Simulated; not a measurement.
**BeAu2S2: balancing the decomposition**

The calculation used DFT PBE, scalar-relativistic, plane waves, PAW. Settings: cutoff 420 eV, Γ-centred meshes spaced at most about 0.3 Å⁻¹, and about 0.25 Å⁻¹ or finer for metals (2π included), Gaussian smearing. No spin polarisation.

The zero of energy is the elements' standard structures at the same level; no fitted shifts are applied.

Temperature and zero-point effects are left out. No dispersion correction is applied, so the spacing and binding between layers, chains or molecules are poorly described (BeAu2S2 I4/mmm). These runs have no spin–orbit coupling, which can matter for Au. The reference form of S is held partly by dispersion forces, which this level lacks.

A trial structure of BeAu2S2 (reached from: Sc2BC2 type (I4/mmm); relaxed: space group I4/mmm (No. 139), a = 3.717 Å, c = 15.770 Å) has a formation energy of 0.020 eV/atom. At its composition the lowest mixture among the elements and 8 reference phases computed alike (others may be missing) consists of these:

| phase | source | ΔE_f (eV/atom) |
| --- | --- | --- |
| Au2S (Pn-3m) | Materials Project | -0.095 |
| BeS (F-43m) | COD | -1.070 |

**Question.** Write the balanced decomposition and find its energy per atom, per formula unit and per mole of formula units.

**Answer.** Balancing Be, Au and S gives BeAu2S2 → Au2S + BeS. The left side holds 5 atoms, and the products take 3/5 (Au2S) and 2/5 (BeS) of them. The mixture therefore lies at 3/5 × (-0.095) + 2/5 × (-1.070) = -0.485 eV/atom. The reaction energy is -0.485 − (0.020) = -0.505 eV/atom. Times 5 atoms that is -2.525 eV per BeAu2S2, and times 96.485 it is -244 kJ per mole of BeAu2S2. Decomposition is downhill, so the trial structure is unstable against this mixture.
